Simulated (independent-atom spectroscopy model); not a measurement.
Simulated ion backscattering from a thin film (Rutherford cross sections with L'Ecuyer screening, mean atomic weights, no energy loss or resonances); ideal resolution, and atoms about as light as the ion give no peak. Conditions: 1 MeV ⁴He ions, scattering angle 170°.

Q: Which composition gives this spectrum?

```tsv
energy (keV)	relative intensity
517	57.5
672	27.5
834	100.0
```

In this model the signal per atom, relative to the largest, is 0.0958 for the peak at 517, 0.275 for the peak at 672, 1.00 for the peak at 834.

A. SrCaMg₆
B. Sr₂CaMg₈
C. Sr₂CaMg₁₂
D. Sr₂CaMg₆

A: A. Assignments: 517 Mg, 672 Ca, 834 Sr. Intensity over signal per atom gives Mg 57.5/0.0958 ≈ 600, Ca 27.5/0.275 ≈ 100, Sr 100.0/1.00 ≈ 100, in the ratio 6 : 1 : 1.
